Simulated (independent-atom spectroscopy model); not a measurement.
Model calculation of the angle-resolved photoelectron peak ratio of a uniform film on a substrate, with effective attenuation lengths from TPP-2M inelastic mean free paths (nominal band gaps) corrected for elastic scattering by the single-scattering albedo, Dirac-Hartree-Slater cross sections, magic-angle geometry in the dipole approximation. Angles are from the surface normal. Film MoS₂ (4.98 g/cm³) on SiO₂ (2.2 g/cm³), photon energy 9251.7 eV, peaks S 1s (film) and Si 1s (substrate).

Attenuation lengths: 8.74 nm for the film peak in the film, 9.46 nm for the substrate peak in the film and 15.2 nm in the substrate.

Q: The model is R = R∞·[1 − exp(−d/(L_f cos θ))]/exp(−d/(L_s cos θ)), with L_f and L_s the lengths of the film and substrate peaks in the film, and R∞ = 1.639 the ratio of the two bulk signals. How thick is the film?

```
emission angle (°)  film/substrate ratio
                 0                0.0863
                10                0.0876
                20                0.0919
                30                 0.100
                40                 0.113
                45                 0.123
                50                 0.136
                55                 0.153
```

A: d = 0.45 nm. At normal emission 1 − exp(−d/L_f) = 0.0502 and exp(−d/L_s) = 0.954, which gives R ≈ 0.0863.
